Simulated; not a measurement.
How far is this Sc₂B₃ from the hull?

The calculation used DFT PBE, scalar-relativistic, plane waves, PAW. Settings: cutoff 420 eV, Γ-centred meshes spaced at most about 0.3 Å⁻¹, and about 0.25 Å⁻¹ or finer for metals (2π included), Gaussian smearing. No spin polarisation.

The zero of energy is the elements' standard structures at the same level; no fitted shifts are applied.

All energies are static (0 K, no zero-point motion).

The competitors are the elements and 2 reference phases of this chemical system (from databases or known types: ScB12, ScB2), relaxed at the same level; other known phases may be missing.

The candidate was reached from: random cell.

```
CELL_PARAMETERS angstrom
3.42036 0.00000 0.00000
-1.71018 2.96212 0.00000
0.00000 0.00000 6.87245
ATOMIC_POSITIONS crystal
Sc 0.33333 0.66667 0.17902
Sc 0.00000 0.00000 0.56269
B 0.83378 0.16622 0.91440
B 0.83378 0.66755 0.91440
B 0.33245 0.16622 0.91440
```

The lowest competing mixture at this composition:

```
phase       space group   source  share of atoms  ΔE_f (eV/atom)
   Sc                 -  element          0.1000           0.000
 ScB2  P6/mmm (No. 191)      COD          0.9000          -0.843
```

Task: What are the hull's energy here, the candidate's formation energy and its margin?

Result: The hull lies at -0.759 eV/atom, the weighted sum of the last column. The candidate has -0.006 eV/atom, which is 0.75 eV/atom above it. The candidate matches no cell in the subsets of the Crystallography Open Database and the Materials Project at hand. A phase this far over the hull is unlikely to be made. It holds B–B nets (shortest 1.71 Å).
